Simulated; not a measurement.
With plane-wave PAW PBEsol, CdS in the hexagonal phase (P6_3mc; Cd on 2a, Cd on 2b, S on 2a, S on 2b) relaxes to a = 4.121 Å, c = 13.437 Å. Cd on 2a has 4 nearest neighbours from 2.52 Å (tetrahedral); Cd on 2b has 4 nearest neighbours from 2.52 Å (tetrahedral); S on 2a has 4 nearest neighbours from 2.52 Å (tetrahedral); S on 2b has 4 nearest neighbours from 2.52 Å (tetrahedral). Against the elements it lies at -0.63 eV/atom, with no fitted shifts.

It is gapped at this level: 1.05 eV (direct). The valence maximum lies at Γ and the conduction minimum at Γ. The screened hybrid HSE06 puts the gap at 2.22 eV. Gap from PBEsol with spin–orbit coupling: 1.04 eV. Electrons at the band edge weigh 0.12 mₑ (isotropic).

An equation-of-state fit gives a bulk modulus of 61.3 GPa. The relaxed-ion elastic constants in GPa are C11 = 86.4, C12 = 52.9, C13 = 44.4, C33 = 95.7, C44 = 15.1. The elastic constants imply a Debye temperature near 219 K. Perturbation theory gives ε∞ = 6.33 (xx = yy), 6.37 (zz). Born charges are Cd +2.15, S -2.15 e.

A made-up cell: these elements were put on the sites of a structure type. Its sites differ from those of the usual phase in this space group: another stacking or structure type. The cell was relaxed with PBEsol under the symmetry of its start; whether a distortion lowers the energy is not shown. The references are the lowest solids computed at this level, not always the standard phases. Scalar-relativistic: spin–orbit coupling is off unless named, which matters more the heavier the elements.

Potentials: the later of the program's two PAW sets.
